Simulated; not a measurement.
Q: ZrAu2 (MoSi2 or CaC2 type, I4/mmm) is relaxed with the unnamed program at the PBE level (PAW). What lattice parameters of the conventional cell result?

A: a = 3.595 Å, c = 8.850 Å.

Q: Give the free coordinates with the occupied sites.

A: In one choice of origin and axes:

```
atom  site  symmetry       x       y       z
----  ----  --------  ------  ------  ------
Zr      2a     4/mmm  0.0000  0.0000  0.0000
Au      4e       4mm  0.0000  0.0000  0.3320
```

The workflow started from a Materials Project entry (that database holds measured and hypothetical structures alike); the Crystallography Open Database copy checked does not list it. With Zr and Au taken as one species the cell has the higher symmetry I4/mmm, so it may be an ordered model of a mixed-site phase. Its standing as an ambient phase is unchecked. The cell was relaxed with PBE under the symmetry of its start; whether a distortion lowers the energy is not shown. The run is not spin-polarised. Axis ratios of metals converge slowly with the k-mesh, so a and c are less sure than the volume. Spin–orbit coupling is left out wherever it is not named.

Potentials: the later of the program's two PAW sets.
